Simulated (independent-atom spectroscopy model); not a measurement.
## Simulated characterisation of LaB₂Rh₃

Density 9.529 g/cm³ (from a cell in the Crystallography Open Database); formula mass 469 g/mol; mass fractions La 29.6 %, B 4.6 %, Rh 65.8 %.

**Electron mean free paths.** Computed with TPP-2M (inelastic) and free-atom Dirac partial waves (elastic, transport); the effective attenuation length for overlayers is L = λ(1 − 0.738 ω) with albedo ω = λ/(λ + λ_tr). The TPP-2M gap parameter is set to 0, which shortens the paths if the solid is an insulator. Both formulas are extrapolated above 2 keV.

TPP-2M valence count per formula unit: 42; free-electron plasmon energy 26.6 eV.

```
energy (eV)  inelastic λ (nm)  elastic (nm)  transport (nm)  albedo  attenuation length (nm)
        700              1.22         0.558            2.49   0.329                    0.924
       1000              1.58         0.673            3.68   0.301                     1.23
       1200              1.81         0.742            4.58   0.284                     1.43
       1400              2.04         0.807            5.51   0.270                     1.63
       2000              2.69         0.983            8.67   0.237                     2.22
       3560              4.26          1.37            19.1   0.182                     3.69
       3740              4.44          1.42            20.5   0.178                     3.86
       8000              8.32          2.27            62.6   0.117                     7.60
```

**X-ray fluorescence.** Simulated primary fluorescence of a thick homogeneous sample (Sherman equation, xraylib cascade cross sections); no secondary enhancement or detector response. Only a fixed set of main lines is modelled (Kα, Kβ; from Sc Lℓ, Lη, Lα, Lβ1-4,6,15, Lγ1-3; from Gd Mα and Mβ, which are rough), and Siegbahn partners within 80 eV are merged at their weighted mean. Lines under 1 keV or 0.3 % are left out.

Conditions: 17.479 keV photons, incidence 45°, take-off 45° from the surface.

```
energy (keV)  assignment  relative intensity  depth (μm)
       2.377       Rh Lℓ                 1.6        0.72
       2.519       Rh Lη                0.52        0.82
       2.696    Rh Lα1,2                56.6        0.97
       2.834      Rh Lβ1                22.5         1.1
       2.906    Rh Lβ3,4                13.2         1.2
       2.923      Rh Lβ6                0.47         1.2
       3.001   Rh Lβ2,15                 4.9         1.2
       3.144      Rh Lγ1                0.90        0.64
       3.364    Rh Lγ2,3                 1.2        0.59
       4.121       La Lℓ                 2.9        0.86
       4.529       La Lη                 1.5         1.1
       4.649    La Lα1,2               100.0         1.2
       5.042      La Lβ1                71.4         1.4
       5.062      La Lβ4                15.8         1.4
       5.143      La Lβ3                25.2         1.5
       5.212      La Lβ6                 1.2         1.5
       5.384   La Lβ2,15                23.4         1.7
       5.792      La Lγ1                13.3         1.6
       6.069    La Lγ2,3                10.4         1.6
```

The depth is the 1/e sampling depth of each line in this geometry.

**Photoelectron survey.** Simulated survey. Each area is atoms × Dirac-Hartree-Slater cross section × dipole angular factor (unpolarised light) × TPP-2M mean free path, with flat transmission and tabulated elemental binding energies, so there are no chemical shifts. The TPP-2M gap parameter is set to 0, which shortens the paths if the solid is an insulator. At this photon energy non-dipole terms are ignored and TPP-2M is extrapolated. Listed are full shells bound by more than 14 eV, with kinetic energy above 150 eV and area above 1 % of the strongest (a doublet is listed only if both partners pass the cuts on binding and kinetic energy, and then whole if its stronger partner passes 1 %); Auger lines and the 2s levels of N, O and F are left out, and shallow levels are bands in real solids.

Conditions: photon energy 9251.7 eV, 54.7° between source and analyser.

| binding energy (eV) | assignment | relative intensity |
| --- | --- | --- |
| 47.3 | Rh 4p3/2 | 3.4 |
| 50.5 | Rh 4p1/2 | 1.9 |
| 81.4 | Rh 4s | 3.9 |
| 102.5 | La 4d5/2 | 1.2 |
| 105.3 | La 4d3/2 | 0.90 |
| 196.0 | La 4p3/2 | 4.2 |
| 205.8 | La 4p1/2 | 2.5 |
| 274.7 | La 4s | 3.2 |
| 307.2 | Rh 3d5/2 | 3.5 |
| 311.9 | Rh 3d3/2 | 2.5 |
| 496.5 | Rh 3p3/2 | 20.6 |
| 521.3 | Rh 3p1/2 | 11.8 |
| 628.1 | Rh 3s | 19.9 |
| 836.0 | La 3d5/2 | 6.0 |
| 853.0 | La 3d3/2 | 4.4 |
| 1128.0 | La 3p3/2 | 18.3 |
| 1209.0 | La 3p1/2 | 10.6 |
| 1362.0 | La 3s | 12.1 |
| 3004.0 | Rh 2p3/2 | 100.0 |
| 3146.0 | Rh 2p1/2 | 56.6 |
| 3412.0 | Rh 2s | 76.8 |
| 5483.0 | La 2p3/2 | 61.0 |
| 5891.0 | La 2p1/2 | 33.0 |
| 6266.0 | La 2s | 24.7 |
